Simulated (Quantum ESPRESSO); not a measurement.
**Band energies of WCu₂S₄ monolayer**

```
CELL_PARAMETERS angstrom
      5.36190     0.00000     0.00000
      0.00000     5.36190     0.00000
      0.00000     0.00000    15.60000
ATOMIC_POSITIONS crystal
  S  0.75937 0.75937 0.91754
  S  0.75937 0.24063 0.08246
  S  0.24063 0.24063 0.91754
  S  0.24063 0.75937 0.08246
  Cu 0.00000 0.50000 0.00000
  Cu 0.50000 0.00000 0.00000
  W  0.00000 0.00000 0.00000
```

PBEsol (Quantum ESPRESSO, PseudoDojo norm-conserving, 92 Ry, scalar-relativistic); path MΓXM; energies in eV from the valence-band maximum.

```csv
k (1/Å),point,band 34,band 35,band 36,band 37,band 38,band 39,band 40,band 41
0.00,M,-2.20,-1.81,-0.27,-0.27,0.00,2.00,2.23,2.62
0.21,,-1.99,-1.74,-0.37,-0.29,-0.25,1.98,2.12,2.60
0.41,,-1.86,-1.58,-0.70,-0.60,-0.35,1.93,1.99,2.44
0.62,,-1.75,-1.20,-1.14,-0.71,-0.48,1.73,1.97,2.22
0.83,Γ,-1.75,-1.60,-0.72,-0.72,-0.69,1.61,1.99,2.08
1.02,,-1.70,-1.36,-0.94,-0.85,-0.48,1.71,1.95,2.21
1.22,,-1.61,-1.58,-1.02,-0.75,-0.32,1.81,1.96,2.37
1.41,X,-1.91,-1.59,-1.06,-0.63,-0.24,1.76,2.10,2.35
1.56,,-1.89,-1.62,-0.89,-0.56,-0.25,1.81,2.04,2.50
1.71,,-1.91,-1.69,-0.53,-0.41,-0.27,1.94,2.02,2.64
1.85,,-2.04,-1.77,-0.32,-0.27,-0.14,1.99,2.16,2.62
2.00,M,-2.20,-1.81,-0.27,-0.27,0.00,2.00,2.23,2.62
```

The PBEsol gap is indirect, 1.61 eV, from M to Γ; the smallest direct gap is 2.00 eV. The valence-band maximum lies 5.69 eV below the vacuum level.

Spin-orbit coupling is left out, which matters for elements this heavy: edges can move by tenths of an eV. The 3d shell has no Hubbard U; the runs are without spin polarisation, and magnetic order was not tried.

Geometry relaxed with PBEsol.

This is a model layer cut from the bulk structure; whether it is stable on its own was not checked.
